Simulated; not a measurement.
SiO$_{2}$ in space group Fd-3m (No. 227; Si on 8a, O on 16c), a = b = c = 7.4607 Å, α = β = γ = 90.00°; the cell used has 6 atoms.

Relaxed with PBE. Independent-particle spectrum: no excitons, no local fields, no scissors shift; 0.1 eV broadening; ε₁ of the summed bands alone.

**Question.** Tabulate the dielectric function from PBE (plane waves, PAW).

**Answer.** 

| E (eV) | ε₁ xx | ε₂ xx |
|---|---|---|
| 0.0 | 2.04 | 0.00 |
| 0.3 | 2.04 | 0.00 |
| 0.6 | 2.04 | 0.00 |
| 0.9 | 2.04 | 0.00 |
| 1.2 | 2.05 | 0.00 |
| 1.5 | 2.05 | 0.00 |
| 1.8 | 2.06 | 0.00 |
| 2.1 | 2.07 | 0.00 |
| 2.4 | 2.08 | 0.00 |
| 2.7 | 2.10 | 0.00 |
| 3.0 | 2.11 | 0.00 |
| 3.3 | 2.13 | 0.00 |
| 3.6 | 2.15 | 0.00 |
| 3.9 | 2.17 | 0.00 |
| 4.2 | 2.20 | 0.00 |
| 4.5 | 2.23 | 0.00 |
| 4.8 | 2.26 | 0.00 |
| 5.1 | 2.30 | 0.00 |
| 5.4 | 2.35 | 0.00 |
| 5.7 | 2.40 | 0.00 |
| 6.0 | 2.47 | 0.01 |
| 6.3 | 2.55 | 0.01 |
| 6.6 | 2.65 | 0.02 |
| 6.9 | 2.78 | 0.04 |
| 7.2 | 2.97 | 0.06 |
| 7.5 | 3.26 | 0.31 |
| 7.8 | 3.30 | 0.55 |
| 8.1 | 3.37 | 0.74 |
| 8.4 | 3.51 | 0.99 |
| 8.7 | 3.81 | 1.43 |
| 9.0 | 3.63 | 2.34 |
| 9.3 | 2.12 | 2.70 |
| 9.6 | 2.00 | 2.03 |
| 9.9 | 2.09 | 1.76 |
| 10.2 | 1.75 | 2.43 |
| 10.5 | 1.87 | 1.55 |
| 10.8 | 2.09 | 1.75 |
| 11.1 | 1.56 | 2.39 |
| 11.4 | 1.05 | 2.02 |
| 11.7 | 1.30 | 1.46 |
| 12.0 | 1.24 | 1.24 |

With all bands, ε∞ without local fields is 2.17. DFPT, with local fields, gives 2.08.

This is a known high-temperature phase of the composition, computed here at zero pressure and temperature. The PBE relaxation kept the symmetry of its start. At this level the phase is dynamically unstable (imaginary phonons).

Potentials: the later of the program's two PAW sets.
